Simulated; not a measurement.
A starting guess for TiGe2:

```
CELL_PARAMETERS angstrom
     -3.41094     3.41094     2.74457
      3.41094    -3.41094     2.74457
      3.41094     3.41094    -2.74457
ATOMIC_POSITIONS crystal
  Ge 0.65800 0.15800 0.81600
  Ge 0.84200 0.65800 0.50000
  Ge 0.15800 0.34200 0.50000
  Ge 0.34200 0.84200 0.18400
  Ti 0.25000 0.25000 0.00000
  Ti 0.75000 0.75000 0.00000
```

**Question.** What pressure and largest force component does plane-wave PAW PBE find here?

**Answer.** -11.8 GPa and 0.32 eV/Å.

**Question.** Cell and atoms are relaxed under the start's symmetry. What changes?

**Answer.** The volume shrinks by 10.7 % and the energy changes by -227 meV/atom; space group I4/mcm. Structure at the end of this first relaxation, on a coarse k-mesh:
```
CELL_PARAMETERS angstrom
     -3.22060     3.22060     2.74940
      3.22060    -3.22060     2.74940
      3.22060     3.22060    -2.74940
ATOMIC_POSITIONS crystal
  Ge 0.71549 0.21549 0.93097
  Ge 0.78451 0.71549 0.50000
  Ge 0.21549 0.28451 0.50000
  Ge 0.28451 0.78451 0.06903
  Ti 0.25000 0.25000 0.00000
  Ti 0.75000 0.75000 0.00000
```

The cell is a constructed one: a structure type filled with these elements; neither database checked (COD, Materials Project) lists it. COD files the formula under space group No. 70, so this cell is another polymorph or a model. Whether it is the stable phase at ambient conditions was not checked. The PBE relaxation kept the symmetry of its start; its stability against distortions is not shown here. No spin polarisation was allowed.

Potentials: the later of the program's two PAW sets.
